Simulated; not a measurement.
Rb2NaFeF6, in the lowest among the structures calculated here: Fm-3m (No. 225), cF40; a = b = c = 8.4388 Å, α = β = γ = 90.00°; Rb 8c (0.250, 0.250, 0.250); Na 4b (0.500, 0.500, 0.500); Fe 4a (0.000, 0.000, 0.000); F 24e (0.000, 0.000, 0.230). Calculation: r2SCAN (plane waves to 500 eV, PAW, scalar-relativistic). Element references, the lowest calculated here: Fe (Im-3m, ferromagnetic), Rb (I4/mmm, not the ambient form), Na (P6₃/mmc, not the ambient form), F (R-3m, a generated molecular cell); gases are represented by their molecular solids.

Total energies (eV/atom, σ → 0; comparable only within this code, potentials and settings):

```json
[
 {"phase": "Rb2NaFeF6 (Fm-3m)", "E (eV/atom)": "-1740.124"},
 {"phase": "Fe (Im-3m)", "E (eV/atom)": "-4485.892"},
 {"phase": "Rb (I4/mmm)", "E (eV/atom)": "-3277.996"},
 {"phase": "Na (P6₃/mmc)", "E (eV/atom)": "-1488.615"},
 {"phase": "F (R-3m)", "E (eV/atom)": "-806.898"}
]
```

Problem. What is the formation energy of this Fm-3m form of Rb2NaFeF6 from the elements?

Solution. E_f = -1740.124 − [2 × (-3277.996) + 1 × (-1488.615) + 1 × (-4485.892) + 6 × (-806.898)] / 10 = -2.93 eV/atom (-29.3 eV per formula unit).

Static energies, no anion corrections, no zero-point energy. Values are rounded to 0.01 eV/atom. Spin state reached: ferromagnetic (net 0.50 μB/atom); other spin orders were not run from this start. The d or f electrons are treated with no Hubbard U.
